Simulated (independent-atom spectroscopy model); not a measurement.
k-ratios are calculated against notional pure-element standards by Monte Carlo with 8000 tracks; absorption is included, secondary fluorescence is not, and H to Be give no line.

Q: At 15 keV and take-off angle 40° a compound of density 7.209 g/cm³ gives the k-ratios Mn Kα 0.498, V Kα 0.480. It holds only these elements. What is its simplest formula?

A: The composition follows by iterating the matrix correction: MnV, with mass fractions Mn 51.9 %, V 48.1 %. The matrix corrections, mass fraction over k-ratio, are Mn 1.04, V 1.00; the escaping fractions of the generated X-rays are Mn 0.94, V 0.98.

Run: 0.61 s of CPU time on 1 thread of Intel(R) Xeon(R) Processor @ 2.60GHz (shared host), peak memory 0.87 GiB. The time includes the standards where they had not yet been cached.
